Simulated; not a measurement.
An input:

Input:
```yaml
crystal:
  lattice:
    - [3.893746224, -2.1577661197, 0.0]
    - [3.893746224, 2.1577661197, 0.0]
    - [0.0, 0.0, 8.3270573669]
  atoms:
    - { symbol: Cl, position: [0.3863082237, 0.6136917763, 0.106397991] }
    - { symbol: Cl, position: [0.6136917763, 0.3863082237, 0.893602009] }
    - { symbol: Cl, position: [0.1136917763, 0.8863082237, 0.606397991] }
    - { symbol: Cl, position: [0.8863082237, 0.1136917763, 0.393602009] }
kpoints:
  mp_grid: { grid: [7, 7, 4] }
basis: { xc_grid: 2 }
hamiltonian:
  xc: pbe
  pseudopotentials: { paw: { folder: ./paw }, kind: paw }
scf:
  occupations: { method: gaussian, width: 0.01 }
relax:
  f_tol: 0.01
  max_steps: 60
  cell: { stress_tol: 0.008 }
output: { eigenvalues: true }
```

Task: How many symmetry operations and irreducible k-points will the run report?

Result: 8 operations, 48 of 196 k-points.

Task: With a cutoff of 420 eV, how many plane waves at Γ?

Result: 2737.

It took very roughly 40 core-seconds on shared server cores.

Space group Cmce (molecular I2 type). Symmetry was held in the PBE relaxation. The substance is a gas or liquid at ambient conditions; this is its low-temperature solid. A crystal of weakly bound molecules computed without a dispersion correction: the cell and the soft elastic constants depend strongly on that.

Potentials: the earlier of the program's two PAW sets.

The program is a plane-wave DFT code.
